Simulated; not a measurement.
## How the vibrations of ZnPt change with volume

Theory: DFT LDA, scalar-relativistic, plane waves, PAW. Plane waves to 420 eV; Γ-centred k mesh 16×16×12; Fermi-Dirac smearing of 0.15 eV. No spin polarisation. Phonons by linear response, acoustic sum rule imposed.

Relaxed structure:
```cif
data_structure
_symmetry_space_group_name_H-M 'P 1'
_symmetry_Int_Tables_number 1
_cell_length_a 2.8102
_cell_length_b 2.8102
_cell_length_c 3.4431
_cell_angle_alpha 90.000
_cell_angle_beta 90.000
_cell_angle_gamma 90.000
_cell_volume 27.19
loop_
_atom_site_label
_atom_site_type_symbol
_atom_site_fract_x
_atom_site_fract_y
_atom_site_fract_z
_atom_site_occupancy
Zn1 Zn 0.50000 0.50000 0.50000 1
Pt1 Pt 0.00000 0.00000 0.00000 1
```

In a metal, frequencies depend on the k mesh and the smearing, soft modes most. Spin–orbit coupling is left out, which can shift energies with elements as heavy as these.

Cells at 0.98 and 1.02 times the equilibrium volume were relaxed in shape and atoms as far as symmetry leaves them free; γ = −d ln ν / d ln V, modes matched by rank.

Problem. Give the optical frequencies at Γ (cm⁻¹) at the three volumes and the mode Grüneisen parameters.

Solution.
```tsv
0.98 V	V	1.02 V	γ	degeneracy
173	163	154	2.91	2
223	212	200	2.75	1
```

Problem. What pressures hold the two strained cells, and what bulk modulus follows?

Solution. 4.68 GPa at 0.98 V and -4.14 GPa at 1.02 V, so B = −dP/d ln V ≈ 220 GPa.

Wall-clock times, where recorded: LDA cell relaxation (2 atoms), 34 s; LDA fixed-volume relaxation (2 runs, 2 atoms), 36 to 37 s each; LDA phonon run (3 runs), 1.7 to 1.8 min each. They ran on one thread of Arm Neoverse V1. The times give a sense of scale, and aren't a controlled comparison. The hosts were shared with other jobs. The program was a development build.
